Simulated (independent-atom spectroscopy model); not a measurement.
X-ray reflectivity of GaAs / Rh / GaN

Simulated: specular X-ray reflectivity by Parratt recursion with Névot-Croce roughness and Henke factors; no beam divergence or background; θ is the grazing angle of incidence, not 2θ. Photon energy 8047.8 eV; layers from the top.

| layer | density (g/cm³) | thickness (nm) | roughness of its top (nm) |
| --- | --- | --- | --- |
| GaAs | 5.03 | 5.34 | 0.46 |
| Rh | 11.11 | 36.5 | 0.73 |
| GaN | 6.15 | substrate | 0.51 |

(θ (°), log₁₀ R): (0.070, -0.01), (0.090, -0.01), (0.110, -0.01), (0.130, -0.01), (0.150, -0.02), (0.170, -0.02), (0.190, -0.02), (0.210, -0.02), (0.230, -0.03), (0.250, -0.03), (0.270, -0.04), (0.290, -0.04), (0.310, -0.05), (0.330, -0.06), (0.350, -0.08), (0.370, -0.10), (0.390, -0.13), (0.410, -0.18), (0.430, -0.27), (0.450, -0.49), (0.470, -0.90), (0.490, -1.19), (0.510, -1.83), (0.530, -1.76), (0.550, -1.76), (0.570, -2.21), (0.590, -2.66), (0.610, -2.04), (0.630, -1.88), (0.650, -2.11), (0.670, -2.56), (0.690, -2.19), (0.710, -1.94), (0.730, -2.01), (0.750, -2.37), (0.770, -2.48), (0.790, -2.16), (0.810, -2.07), (0.830, -2.25), (0.850, -2.63), (0.870, -2.61), (0.890, -2.34), (0.910, -2.31), (0.930, -2.54), (0.950, -2.98), (0.970, -2.92), (0.990, -2.65), (1.010, -2.64), (1.030, -2.90), (1.050, -3.48)

The reflectivity stays below one half from 0.45° on. Away from its ends the grid shows 6 minima deeper than 0.02 in log₁₀ R, and log₁₀ R is -3.5 at 1.05°.
